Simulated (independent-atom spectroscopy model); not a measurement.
# Angle-resolved photoemission from 2.6 nm SnO₂ on InP

Calculated: angle-resolved photoelectron peak ratio of a uniform film on a substrate, with effective attenuation lengths from TPP-2M inelastic mean free paths (nominal band gaps) corrected for elastic scattering by the single-scattering albedo, Dirac-Hartree-Slater cross sections, magic-angle geometry in the dipole approximation. Angles are from the surface normal. Film SnO₂ (6.37 g/cm³) on InP (4.81 g/cm³), photon energy 1486.7 eV, peaks Sn 3d5/2 (film) and In 3d5/2 (substrate).

Attenuation lengths: 1.53 nm for the film peak in the film, 1.58 nm for the substrate peak in the film and 1.98 nm in the substrate.

The ratio is R = R∞·[1 − exp(−d/(L_f cos θ))]/exp(−d/(L_s cos θ)), with L_f and L_s the first two lengths and R∞ = 1.097 the ratio of the bulk signals, which holds the third.

```
emission angle (°)  film/substrate ratio
                 0                  4.65
                10                  4.80
                20                  5.29
                30                  6.31
                40                  8.38
                45                  10.2
                50                  13.2
                55                  18.3
```
